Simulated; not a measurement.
A relaxed structure of ZrIr. Space group Cmcm (No. 63). These are PBEsol (plane waves to 420 eV, PAW, scalar-relativistic) values and carry that method's errors.

Space group Cmcm (No. 63); a = 3.1434 Å, b = 10.1434 Å, c = 4.4610 Å, α = 90.00°, β = 90.00°, γ = 90.00°

| atom | site | symmetry | x | y | z |
|---|---|---|---|---|---|
| Ir | 4c | m2m | 0.0000 | 0.0915 | 0.2500 |
| Zr | 4c | m2m | 0.0000 | 0.3567 | 0.2500 |
(The calculation used a cell of 4 atoms; values per cell refer to that cell.)

* **Volume per atom**: 17.78 Å³
* **Density**: 13.24 g/cm³
* **Band gap**: no gap (metallic)
* **Density of states at the Fermi level**: about 0.65 states/eV/atom (0.05 eV Fermi–Dirac broadening, 15×15×11 k-mesh)
* **Shortest distances**: Ir–Zr 2.69 Å; Ir–Ir 2.90 Å; Zr–Zr 3.14 Å
* **k-mesh**: 15×15×11

Band energies at high-symmetry points (eV from the Fermi level; labels of this space group; no spin-orbit coupling), from −5 eV up to 1.6 eV:

```tsv
point	energies
Γ	-4.96 -4.68 -4.64 -3.00 -2.49 -2.23 -2.21 -1.94 -1.21 -1.05 -0.19 1.08 1.44
Y	-4.40 -4.00 -3.23 -3.10 -2.70 -2.46 -1.93 -1.61 -1.47 -0.44 0.83 0.91
C0	-4.49 -4.14 -3.94 -3.52 -3.39 -2.99 -2.92 -2.06 -1.39 -1.32 -1.18 -0.54 0.73 1.20 1.58
Σ0	-4.49 -4.14 -3.94 -3.52 -3.39 -2.99 -2.92 -2.06 -1.39 -1.32 -1.18 -0.54 0.73 1.20 1.58
Z	-4.41 -4.41 -3.65 -3.65 -2.17 -2.17 -2.11 -2.11 -1.15 -1.15 -0.67 -0.67 1.26 1.26
A0	-4.41 -4.41 -3.64 -3.64 -2.61 -2.61 -2.05 -2.05 -0.45 -0.45 0.65 0.65 1.64 1.64
E0	-4.41 -4.41 -3.64 -3.64 -2.61 -2.61 -2.05 -2.05 -0.45 -0.45 0.65 0.65 1.64 1.64
T	-3.77 -3.77 -3.63 -3.63 -2.93 -2.93 -2.53 -2.53 -1.35 -1.35 -0.90 -0.90 0.69 0.69
```

No spin polarisation in the result.

The run could not lose the symmetry of its start.

It was reached from a disturbed copy of a P4/nmm (No. 129) cell, against which it lies -0.26 eV/atom.

The first start was generated by placing the elements on the sites of a structure type. Materials Project lists a structure of ZrIr in the same space group, Cmcm (No. 63); the sites were not compared with it, nor with measured phases.
